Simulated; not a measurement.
LiTaO$_{3}$ (LiNbO3 type, space group R3c)

```
LiTaO3
1.0
    2.59590     1.49875     4.64067
   -2.59590     1.49875     4.64067
    0.00000    -2.99749     4.64067
Li Ta O
2 2 6
Cartesian
  0.00000   0.00000   9.82427
  0.00000   0.00000   2.86327
  0.00000   0.00000  13.75178
  0.00000   0.00000   6.79078
 -0.63224   1.45705   8.15027
  1.57796  -0.18099   8.15027
 -0.94572  -1.27606   8.15027
  1.01794   1.31775   5.82993
  0.63224  -1.54044   5.82993
 -1.65018   0.22269   5.82993
```

A phonon eigenvector at Γ is frozen into this cell: atom i moves by Q times the vector below, so Q is the largest atomic displacement, in Å. The cell is held. It is one choice among 2 degenerate patterns.

| atom | x | y | z |
|---|---|---|---|
| Li1 | -0.476 | -0.879 | 0.000 |
| Li2 | -0.476 | 0.879 | 0.000 |
| Ta3 | 0.032 | 0.043 | 0.000 |
| Ta4 | 0.032 | -0.043 | 0.000 |
| O5 | -0.010 | 0.026 | 0.072 |
| O6 | -0.148 | -0.071 | 0.014 |
| O7 | 0.005 | -0.142 | -0.086 |
| O8 | -0.148 | 0.071 | -0.014 |
| O9 | -0.010 | -0.026 | -0.072 |
| O10 | 0.005 | 0.142 | 0.086 |

These are PBE (plane waves to 420 eV, PAW, scalar-relativistic) values and carry that method's errors. k mesh 8×8×8 (Γ-centred), Fermi-Dirac smearing 0.05 eV. E stands for the smeared free energy. LiTaO3 is run without spin polarisation. LiTaO3 was relaxed with its symmetry unable to fall. Spin-orbit coupling is left out, though Ta is heavy. ΔE is measured from the undisplaced structure.

The scan covers Q from -0.280 to 0.280 Å in 13 points.

**Question.** Which space group does the distorted structure have?

**Answer.** P1 (No. 1), lowered from R3c.

**Question.** Is the energy the same for equal positive and negative displacements?

**Answer.** Even: the same for both signs.

**Question.** Is this a single well or a double well?

**Answer.** A single well with its minimum at or next to zero displacement.

**Question.** What is the energy change at Q = 0.280 Å?

**Answer.** 329 meV/cell.

**Question.** What harmonic wavenumber does the curvature at Q = 0 give?

**Answer.** 348 cm⁻¹.

(For displaced atoms, the force is minus the slope of the energy, and its curvature is a force constant, which sets phonon frequencies.)
